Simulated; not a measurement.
CuI:
```
CuI
1.0
    4.29994     0.00000     0.00000
   -2.14997     3.72386     0.00000
    0.00000     0.00000     7.07049
Cu I
2 2
Direct
  0.66667   0.33333   0.99910
  0.33333   0.66667   0.49910
  0.66667   0.33333   0.62610
  0.33333   0.66667   0.12610
```

Relaxed with HSE06. Special points in fractions of this cell's reciprocal vectors: Γ (0.000, 0.000, 0.000); M (0.500, 0.000, 0.000); K (0.333, 0.333, 0.000); A (0.000, 0.000, 0.500); L (0.500, 0.000, 0.500); H (0.333, 0.333, 0.500).

### Question
List the band energies nearest the valence-band maximum at these points for DFT-HSE06 with PAW potentials.

### Answer
In eV from the valence-band maximum; about four levels below and three above (degenerate sets whole), none deeper than 8.9 eV; points with the same levels are listed once.

```json
[
 {"k": "Γ", "below": "-0.80 -0.80 -0.08 0.00 0.00", "above": "2.64 3.50 6.36 6.36"},
 {"k": "M", "below": "-2.08 -1.89 -1.17 -0.80", "above": "4.04 4.39 5.33"},
 {"k": "K", "below": "-2.12 -2.12 -1.61 -1.61 -1.45", "above": "4.56 5.98 5.98"},
 {"k": "A", "below": "-0.42 -0.42 -0.42 -0.42", "above": "3.82 3.82 6.74 6.74 6.74 6.74"},
 {"k": "L", "below": "-1.36 -1.36 -1.36 -1.36", "above": "3.91 3.91 5.37 5.37"},
 {"k": "H", "below": "-1.93 -1.93 -1.26 -1.26", "above": "4.72 4.72 6.36 6.36"}
]
```

Space group P6_3mc (wurtzite). The cell is a constructed one: a structure type filled with these elements; the Crystallography Open Database files this formula in space group No. 186, but the cells were not matched. It is not the phase usual at ambient conditions (space group No. 216). The HSE06 relaxation kept the symmetry of its start; whether a distortion lowers the energy is not shown. No spin polarisation was allowed. The hybrid was solved on a coarse mesh, the path and, where they were found, the r²SCAN edge points; its band edges are the extreme levels among these. Scalar-relativistic: spin–orbit coupling is off unless named, which matters more the heavier the elements.

Potentials: the later of the program's two PAW sets.
